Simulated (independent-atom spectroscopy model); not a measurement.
## Angle-resolved photoemission from 0.9 nm W on Si

Simulated: angle-resolved photoelectron peak ratio of a uniform film on a substrate, with effective attenuation lengths from TPP-2M inelastic mean free paths (nominal band gaps) corrected for elastic scattering by the single-scattering albedo, Dirac-Hartree-Slater cross sections, magic-angle geometry in the dipole approximation. Angles are from the surface normal. Film W (17.04 g/cm³) on Si (2.33 g/cm³), photon energy 5414.7 eV, peaks W 3d5/2 (film) and Si 1s (substrate).

Attenuation lengths: 3.39 nm for the film peak in the film, 3.37 nm for the substrate peak in the film and 6.42 nm in the substrate.

The ratio is R = R∞·[1 − exp(−d/(L_f cos θ))]/exp(−d/(L_s cos θ)), with L_f and L_s the first two lengths and R∞ = 2.194 the ratio of the bulk signals, which holds the third.

```tsv
emission angle (°)	film/substrate ratio
0	0.668
10	0.680
20	0.717
30	0.788
40	0.911
45	1.00
50	1.12
55	1.30
```
